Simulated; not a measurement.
A starting guess for AlGa$_{3}$As$_{4}$:

```yaml
crystal:
  lattice:
    - [3.99869, 0.00000, 0.00000]
    - [0.00000, 3.99869, 0.00000]
    - [0.00000, 0.00000, 11.31000]
  atoms:
    - { symbol: Ga, position: [0.00000, 0.00000, 0.75034] }
    - { symbol: As, position: [0.50000, 0.00000, 0.87525] }
    - { symbol: Ga, position: [0.50000, 0.50000, 0.00000] }
    - { symbol: As, position: [0.00000, 0.50000, 0.12475] }
    - { symbol: Ga, position: [0.00000, 0.00000, 0.24966] }
    - { symbol: As, position: [0.50000, 0.00000, 0.37492] }
    - { symbol: Al, position: [0.50000, 0.50000, 0.50000] }
    - { symbol: As, position: [0.00000, 0.50000, 0.62508] }
```

Question: What pressure and largest force component does the unnamed program at the PBEsol level (PAW) find here?

Answer: 0.3 GPa and 0.01 eV/Å.

Question: Cell and atoms are relaxed under the start's symmetry. What changes?

Answer: The volume grows by 0.4 % and the energy changes by 0 meV/atom; space group P-4m2. Structure at the end of this first relaxation, on a coarse k-mesh:
```yaml
crystal:
  lattice:
    - [4.00976, 0.00000, 0.00000]
    - [0.00000, 4.00976, 0.00000]
    - [0.00000, 0.00000, 11.29761]
  atoms:
    - { symbol: Ga, position: [0.00000, 0.00000, 0.75038] }
    - { symbol: As, position: [0.50000, 0.00000, 0.87523] }
    - { symbol: Ga, position: [0.50000, 0.50000, 0.00000] }
    - { symbol: As, position: [0.00000, 0.50000, 0.12477] }
    - { symbol: Ga, position: [0.00000, 0.00000, 0.24962] }
    - { symbol: As, position: [0.50000, 0.00000, 0.37490] }
    - { symbol: Al, position: [0.50000, 0.50000, 0.50000] }
    - { symbol: As, position: [0.00000, 0.50000, 0.62510] }
```

The start of the workflow was typed in or built on a structure type; neither database checked (COD, Materials Project) lists it. Its standing as an ambient phase is unchecked. The cell was relaxed with PBEsol under the symmetry of its start; its stability against distortions is not shown here.

Potentials: the earlier of the program's two PAW sets. The files were generated under PBE; for other functionals the program regenerates the frozen cores, and for LDA and PBEsol the local potential too.
